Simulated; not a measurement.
SiBCN:
Space group R3m, hexagonal axes (No. 160); a = b = 2.8303 Å, c = 13.9258 Å, α = β = 90.00°, γ = 120.00°

| atom | site | symmetry | x | y | z |
|---|---|---|---|---|---|
| B | 3a | 3m | 0.0000 | 0.0000 | 0.9943 |
| N | 3a | 3m | 0.0000 | 0.0000 | 0.1187 |
| Si | 3a | 3m | 0.0000 | 0.0000 | 0.5042 |
| C | 3a | 3m | 0.0000 | 0.0000 | 0.6328 |
(The calculation used a cell of 4 atoms; values per cell refer to that cell.)

Relaxed with PBEsol. 

Question: HSE06 on this cell (PAW) gives a gap of 1.17 eV. What does PBEsol give?

Answer: 0.14 eV.

Cost on shared cores: the PBEsol run (SCF on a 11×11×11 mesh, then bands and DOS) around 30 core-seconds (rough), the HSE06 run (SCF on 8×8×8, then a few points) very roughly 4 core-minutes; the tasks are unlike.

The start of the workflow was typed in or built on a structure type; neither database checked (COD, Materials Project) lists it. Whether it is the stable phase at ambient conditions was not checked. Symmetry was held in the PBEsol relaxation; of distortions, only those at the zone centre were tested. The volume moved by -19 % from the start of the relaxation.

Potentials: the earlier of the program's two PAW sets. The files were generated under PBE; for other functionals the program regenerates the frozen cores, and for LDA and PBEsol the local potential too.

The program is a plane-wave DFT code.
